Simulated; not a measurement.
All-electron single point on MnO

System: MnO in a typed cell, space group Cm, 4 atoms, 10.98 Å³ an atom.

```xyz
4
Lattice="4.4450 2.2225 2.2225 2.2225 4.4450 2.2225 2.2225 2.2225 4.4450" Properties=species:S:1:pos:R:3 pbc="T T T"
Mn   -0.0030   -0.0030    0.0059
Mn    4.4420    4.4420    4.4509
O     2.2327    2.2327    2.2021
O     6.6777    6.6777    6.6471
```

DFT with all electrons, full-potential LAPW; PBE, scalar-relativistic with Dirac core shells (Mn 2p), point nuclei, basis target 0.025 meV an atom. Sampling: 4×4×4 Γ-centred k-points, fixed occupations. Collinear spin, started from 5, -5, 0, 0 μB on the atoms as listed. The k mesh is very coarse, so the numbers hold for this mesh alone. The magnetic state is the lowest met from this start; another order may lie lower. Atoms are numbered as listed.

Problem. What stress does this run give? Where do the moments end?

Solution. 
All forces vanish by symmetry or stay under 0.004 eV/Å.

Pressure -0.52 GPa; stress xx yy zz yz xz xy (GPa, compression positive): -0.55 -0.55 -0.47 -1.79 -1.79 -1.78.

Absolute spin moment 9.07 μB a cell, net 0.00; in the spheres Mn1 4.30, Mn2 -4.30.

Time and hardware: the PBE single point behind this (4 atoms in its input) took 5.2 min of wall time on one thread (processor not recorded). The command was `dft run in.yaml --backend cpu --pin off --plain --threads 1 --events-out e.ndjson --runs-dir o`. The host was shared, and the program was a development build.
